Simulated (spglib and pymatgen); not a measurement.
Space group I4/mcm (No. 140); a = b = 9.9648 Å, c = 5.0981 Å, α = β = γ = 90.00°

```
atom  site  symmetry       x       y       z
----  ----  --------  ------  ------  ------
Ta     16k       m..  0.0751  0.2200  0.0000
Ta      4b      -42m  0.0000  0.5000  0.2500
Si      8h      m.2m  0.3347  0.1653  0.0000
Si      4a       422  0.0000  0.0000  0.2500
```

The cell is strained by -3 % along [010]; perpendicular directions and fractional coordinates are kept.

Q: What space group results, and how do the sites split?

A: Orthorhombic, point group mmm (order 8, from 16), Pearson symbol oI32. Sites in one of the equivalent settings:

Space group Ibam (No. 72); a = 9.6659 Å, b = 9.9648 Å, c = 5.0981 Å, α = 90.00°, β = 90.00°, γ = 90.00°

```tsv
atom	site	symmetry	x	y	z
Ta	8j	..m	0.2200	0.0751	0.0000
Ta	8j	..m	0.4249	0.2800	0.0000
Ta	4b	222	0.0000	0.5000	0.2500
Si	8j	..m	0.1653	0.3347	0.0000
Si	4a	222	0.0000	0.0000	0.2500
```

The structure is the DFT-relaxed one (GGA, GGA+U or r2SCAN) of Materials Project entry mp-570287. Worked out with spglib and pymatgen to 0.01 Å.
